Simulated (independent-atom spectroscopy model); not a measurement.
## X-ray reflectivity of WSe₂ / GaN

Calculated: specular X-ray reflectivity by Parratt recursion with Névot-Croce roughness and Henke factors; no beam divergence or background; θ is the grazing angle of incidence, not 2θ. Photon energy 6930.3 eV; layers from the top.

| layer | density (g/cm³) | thickness (nm) | roughness of its top (nm) |
| --- | --- | --- | --- |
| WSe₂ | 9.18 | 6.47 | 0.2 |
| GaN | 6.15 | substrate | 0.6 |

```
θ (°)  log₁₀ R
  0.1    -0.01
 0.15    -0.02
  0.2    -0.03
 0.25    -0.04
  0.3    -0.06
 0.35    -0.08
  0.4    -0.24
 0.45    -0.52
  0.5    -0.72
 0.55    -0.93
  0.6    -1.14
 0.65    -1.36
  0.7    -1.59
 0.75    -1.83
  0.8    -2.08
 0.85    -2.31
  0.9    -2.49
 0.95    -2.60
    1    -2.65
 1.05    -2.66
  1.1    -2.67
 1.15    -2.69
  1.2    -2.73
 1.25    -2.78
  1.3    -2.86
 1.35    -2.95
  1.4    -3.06
 1.45    -3.18
  1.5    -3.30
 1.55    -3.42
  1.6    -3.52
 1.65    -3.60
  1.7    -3.65
 1.75    -3.67
  1.8    -3.68
 1.85    -3.69
  1.9    -3.71
 1.95    -3.73
    2    -3.77
 2.05    -3.81
  2.1    -3.87
 2.15    -3.94
  2.2    -4.01
 2.25    -4.08
  2.3    -4.16
 2.35    -4.22
  2.4    -4.27
 2.45    -4.32
  2.5    -4.35
 2.55    -4.37
  2.6    -4.39
 2.65    -4.42
  2.7    -4.44
 2.75    -4.47
  2.8    -4.51
 2.85    -4.55
  2.9    -4.59
 2.95    -4.64
    3    -4.69
 3.05    -4.73
```

The reflectivity stays below one half from 0.45° on. Away from its ends the grid shows no minima deeper than 0.02 in log₁₀ R, and log₁₀ R is -4.7 at 3.05°.
